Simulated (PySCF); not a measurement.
**C3H4N2O (SMILES C1=NC=NCO1): properties at several levels of theory**

**Molecular properties.** Dipole moment: 1.50 D (B3LYP/def2-TZVP, PySCF) [1]. Dipole moment: 1.52 D (PBE/def2-TZVP, PySCF) [1]. Highest occupied level: -7.17 eV (B3LYP/def2-TZVP, PySCF) [1]. Highest occupied level: -6.05 eV (PBE/def2-TZVP, PySCF) [1]. Mean static polarisability: 49.0 bohr³ (B3LYP/def2-TZVP, PySCF) [1]. Mean static polarisability: 50.2 bohr³ (PBE/def2-TZVP, PySCF) [1]. Orbital gap: 5.40 eV (B3LYP/def2-TZVP, PySCF) [1]. Orbital gap: 3.50 eV (PBE/def2-TZVP, PySCF) [1].

[1] gas phase, geometry B3LYP-D3(BJ)/def2-SVP.

Each value carries the errors of the level beside it; levels differ from row to row.
